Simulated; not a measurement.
Question: TaSe$_{2}$ in space group R-3m (No. 166; Se on 6c, Ta on 3a) is relaxed with the unnamed program at the PBE level (PAW). What lattice parameters of the conventional cell result?

Answer: a = 3.495 Å, c = 21.043 Å.

Question: Give the free coordinates with the occupied sites.

Answer: In one choice of origin and axes:

```csv
atom,site,symmetry,x,y,z
Se,6c,3m,0.0000,0.0000,0.2546
Ta,3a,-3m,0.0000,0.0000,0.0000
```

Question: Is it a metal or does it have a gap at this level?

Answer: No gap at this level.

The workflow started from an entry of the Crystallography Open Database (COD), which files this formula under 5 space groups. Whether it is the stable phase at ambient conditions was not checked. The cell was relaxed with PBE under the symmetry of its start; its stability against distortions is not shown here. The run is not spin-polarised. A crystal of weakly bound layers computed without a dispersion correction: the cell and the soft elastic constants depend strongly on that. With an odd number of electrons in the cell and no spin polarisation, the count alone makes it a metal. Spin–orbit coupling is left out wherever it is not named.

Potentials: the later of the program's two PAW sets.
